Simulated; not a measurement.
CuCl (zinc blende, F-43m) at seven volumes, r²SCAN in a plane-wave PAW code, scaled uniformly. One row is withheld.

| V (Å³/atom) | P (GPa) | gap on the k-mesh (eV) |
|---|---|---|
| 17.492 | ? | ? |
| 18.068 | 4.10 | 1.11 |
| 18.645 | 1.86 | 1.04 |
| 19.222 | -0.01 | 0.97 |
| 19.798 | -1.57 | 0.91 |
| 20.375 | -2.87 | 0.85 |
| 20.951 | -3.95 | 0.80 |

Q: Fit the shown pressures and predict the withheld one.

A: P = (3/2)B₀(x^(7/2) − x^(5/2))[1 + (3/4)(B′ − 4)(x − 1)] with x = (V₀/V)^(2/3). Least squares on the six rows gives V₀ = 19.218 Å³/atom, B₀ = 56.9 GPa, B′ = 5.04. At V = 17.492, x = 1.0647 and P = 6.79 GPa. The run itself gave 6.79 GPa.

Q: Do the same for the gap.

A: A parabola in y = ln(V/V₀) gives E_g = 0.97 + (-2.1)y + (2)y² eV; at y = -0.0941 that is 1.19 eV. The run gave 1.20 eV.

The cell was relaxed with r²SCAN under the symmetry of its start; phonons on a q-mesh show no instability. No spin polarisation was allowed.

Potentials: the later of the program's two PAW sets.
